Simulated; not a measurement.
In PBE (plane waves, PAW), HfGe₂ in the orthorhombic phase (Cmcm; Hf on 4c, Ge on 4c, Ge on 4c) relaxes to a = 3.834 Å, b = 14.969 Å, c = 3.794 Å. Its formation energy from the elements is -45 kJ/mol of atoms, with no fitted shifts.

Electronic character: metallic (no gap).

The workflow started from a Materials Project entry (that database holds measured and hypothetical structures alike); the Crystallography Open Database files this formula in space group No. 63, but the cells were not matched. Whether it is the stable phase at ambient conditions was not checked. Symmetry was held in the PBE relaxation; whether a distortion lowers the energy is not shown. The run is not spin-polarised. The references are the lowest solids computed at this level, not always the standard phases. Spin–orbit coupling is left out wherever it is not named.

Potentials: the earlier of the program's two PAW sets.
